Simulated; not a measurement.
In PBEsol (plane waves, PAW), AlC$_{2}$N in the trigonal phase (R3m; Al on 3a, N on 3a, C on 3a, C on 3a) relaxes to a = 2.938 Å, c = 14.347 Å. Al has 4 nearest neighbours from 1.89 Å (tetrahedral); N has 4 nearest neighbours from 1.83 Å (tetrahedral). Against the elements it lies at 80 kJ/mol of atoms, with no fitted shifts.

Electronic character: metallic (no gap).

The bulk modulus is 168 GPa. The highest mode at Γ lies at 1417 cm⁻¹.

The start of the workflow was typed in or built on a structure type; neither database checked (COD, Materials Project) lists it. Its standing as an ambient phase is unchecked. Symmetry was held in the PBEsol relaxation. At this level the phase is dynamically unstable (imaginary phonons). Its formation energy is positive at this level, so the cell may be metastable or incomplete. As this level gives no gap, phonon frequencies hold no LO–TO term and depend on the k-mesh and smearing (Fermi–Dirac, 0.1 eV here). The references are the lowest solids computed at this level, not always the standard phases (solids in place of the gases).

Potentials: the earlier of the program's two PAW sets. The files were generated under PBE; for other functionals the program regenerates the frozen cores, and for LDA and PBEsol the local potential too.
